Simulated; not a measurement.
Ba2ZnN2 (space group I4/mmm)

```xyz
5
Lattice="-2.0871 2.0871 6.4539 2.0871 -2.0871 6.4539 2.0871 2.0871 -6.4539" Properties=species:S:1:pos:R:3 pbc="T T T"
Ba     0.0000     0.0000     8.4624
Ba     0.0000     0.0000     4.4454
Zn     0.0000     0.0000     0.0000
N      0.0000     0.0000    11.0895
N      0.0000     0.0000     1.8183
```

Two coordinates are scanned: the volume, and the ratio of the stretch along z (the conventional c axis) to the stretch across it. Atoms keep their fractional coordinates.

Calculation: r2SCAN (plane waves to 500 eV, PAW, scalar-relativistic). k mesh 11×11×11 (Γ-centred), Fermi-Dirac smearing 0.05 eV. Energies are smeared free energies. As the atoms are clamped, bonds stretch with the cell, which overstates energies and stresses. Ba2ZnN2 was relaxed with its symmetry unable to fall.

Changes of ΔE (meV/atom) from the point V/V₀ = 1.000, (c/a)/(c/a)₀ = 1.000 when one coordinate moves alone (two changes are said to add if the coupling is within 5 % of the smaller one, nearly so within 20 %):

```tsv
point	change
V/V₀ = 1.000, (c/a)/(c/a)₀ = 0.920	58.73
V/V₀ = 1.000, (c/a)/(c/a)₀ = 0.960	13.21
V/V₀ = 0.920, (c/a)/(c/a)₀ = 1.000	35.71
V/V₀ = 0.960, (c/a)/(c/a)₀ = 1.000	8.28
V/V₀ = 1.040, (c/a)/(c/a)₀ = 1.000	7.19
V/V₀ = 1.080, (c/a)/(c/a)₀ = 1.000	26.88
V/V₀ = 1.000, (c/a)/(c/a)₀ = 1.040	10.91
V/V₀ = 1.000, (c/a)/(c/a)₀ = 1.080	39.92
```

Do the two effects add at V/V₀ = 0.920, (c/a)/(c/a)₀ = 0.920? Give the computed change.

The sum of the single changes is 35.71 + (58.73) = 94.44; the calculation gives 143.89, so the coupling contributes 49.45 (over 20 % of the smaller single change, not additive).

What is the change at V/V₀ = 1.040, (c/a)/(c/a)₀ = 1.040, where both move, and how far is it from the sum?

The sum of the single changes is 7.19 + (10.91) = 18.10; the calculation gives 23.44, so the coupling contributes 5.34 (over 20 % of the smaller single change, not additive).

What is the change at V/V₀ = 0.920, (c/a)/(c/a)₀ = 0.960, where both move, and how far is it from the sum?

The sum of the single changes is 35.71 + (13.21) = 48.92; the calculation gives 69.27, so the coupling contributes 20.35 (over 20 % of the smaller single change, not additive).

(A scan under strain: stresses follow from slopes of the energy per volume, elastic moduli from its curvatures.)
